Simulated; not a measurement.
Here is the system:

TiPbO$_{3}$:
Space group Pm-3m (No. 221); a = b = c = 3.885 Å, α = β = γ = 90.00°

```json
[
 {"atom": "Ti", "site": "1b", "symmetry": "m-3m", "x": "0.5000", "y": "0.5000", "z": "0.5000"},
 {"atom": "Pb", "site": "1a", "symmetry": "m-3m", "x": "0.0000", "y": "0.0000", "z": "0.0000"},
 {"atom": "O", "site": "3c", "symmetry": "4/mm.m", "x": "0.0000", "y": "0.5000", "z": "0.5000"}
]
```

This is the LDA-relaxed structure.

Problem. All from LDA in a plane-wave PAW code, unless another level is named. Predict the Hill bulk and shear moduli.

Solution. 206 and 105 GPa.

Problem. And the highest zone-centre frequency (without LO–TO term)?

Solution. 505 cm^-1.

This is a known high-temperature phase of the composition, computed here at zero pressure and temperature. Symmetry was held in the LDA relaxation. At this level the phase is dynamically unstable (imaginary phonons). The run is not spin-polarised. Scalar-relativistic: spin–orbit coupling is off unless named, which matters more the heavier the elements.

Potentials: the earlier of the program's two PAW sets. The files were generated under PBE; for other functionals the program regenerates the frozen cores, and for LDA and PBEsol the local potential too.
